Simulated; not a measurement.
MnGa:
```yaml
crystal:
  lattice:
    - [2.88814, 0.00000, 0.00000]
    - [-1.44407, 2.50120, 0.00000]
    - [0.00000, 0.00000, 8.30292]
  atoms:
    - { symbol: Mn, position: [0.00000, 0.00000, 0.00000] }
    - { symbol: Ga, position: [0.33333, 0.66667, 0.25000] }
    - { symbol: Mn, position: [0.00000, 0.00000, 0.50000] }
    - { symbol: Ga, position: [0.33333, 0.66667, 0.75000] }
```
The run is spin-polarised; directions of the spins, atom by atom: ↑ 0 ↓ 0.

Relaxed with r²SCAN.

Q: Map the valence electron density (e/Å³), cut off at 2 on the plane through (0.000, 0.000, 0.000) spanned by u = [0, 0, 1] and v = [1, -1, 0] in lattice vectors, from r²SCAN in a plane-wave PAW code.

A: x is the fraction of u, y of v (the angle between them is 90°; rows are the nearest grid lines); atoms in the plane: Mn at (0.00, 0.00), Ga at (0.25, 0.33), Mn at (0.50, 0.00), Ga at (0.75, 0.33).
```
y \ x   0.000  0.100  0.175  0.275  0.375  0.450  0.550  0.625  0.725  0.825  0.900   1.00
------  -----  -----  -----  -----  -----  -----  -----  -----  -----  -----  -----  -----
1.00     2.00  0.836  0.194  0.190  0.315   2.00   2.00  0.315  0.190  0.194  0.836   2.00
0.920    2.00  0.501  0.197  0.201  0.264   2.00   2.00  0.264  0.201  0.197  0.501   2.00
0.840    1.03  0.233  0.186  0.198  0.195  0.554  0.554  0.195  0.198  0.186  0.233   1.03
0.760   0.214  0.158  0.155  0.166  0.152  0.189  0.189  0.152  0.166  0.155  0.158  0.214
0.680   0.164  0.138  0.133  0.137  0.134  0.154  0.154  0.134  0.137  0.133  0.138  0.164
0.600   0.172  0.148  0.151  0.163  0.145  0.162  0.162  0.145  0.163  0.151  0.148  0.172
0.520   0.191  0.186  0.258  0.368  0.197  0.185  0.185  0.197  0.368  0.258  0.186  0.191
0.480   0.195  0.212  0.392  0.767  0.240  0.195  0.195  0.240  0.767  0.392  0.212  0.195
0.400   0.193  0.260   1.04   2.00  0.335  0.204  0.204  0.335   2.00   1.04  0.260  0.193
0.320   0.188  0.275   1.66   2.00  0.373  0.204  0.204  0.373   2.00   1.66  0.275  0.188
0.240   0.230  0.260  0.754   2.00  0.315  0.228  0.228  0.315   2.00  0.754  0.260  0.230
0.160    1.03  0.282  0.324  0.481  0.262  0.573  0.573  0.262  0.481  0.324  0.282   1.03
0.0800   2.00  0.512  0.213  0.223  0.275   2.00   2.00  0.275  0.223  0.213  0.512   2.00
0.000    2.00  0.836  0.194  0.190  0.315   2.00   2.00  0.315  0.190  0.194  0.836   2.00
```

The density is the valence pseudo-density with augmentation charge, so density and ELF within about 1 Å of a nucleus are not all-electron values.

Space group P-6m2. The workflow started from a Materials Project entry (that database holds measured and hypothetical structures alike); the Crystallography Open Database copy checked does not list it. With Mn and Ga taken as one species the cell has the higher symmetry P6_3/mmc, so it may be an ordered model of a mixed-site phase. Its standing as an ambient phase is unchecked. The r²SCAN relaxation kept the symmetry of its start, as lowered by the spin order; its stability against distortions is not shown here. Spin order of the final state: antiferromagnetic, chosen from 4 collinear starts compared on coarse meshes (ties went to the first, and starts can fall back to one state), not a proven ground state. Other orbital occupations within this spin state were not tried.

Potentials: the later of the program's two PAW sets.
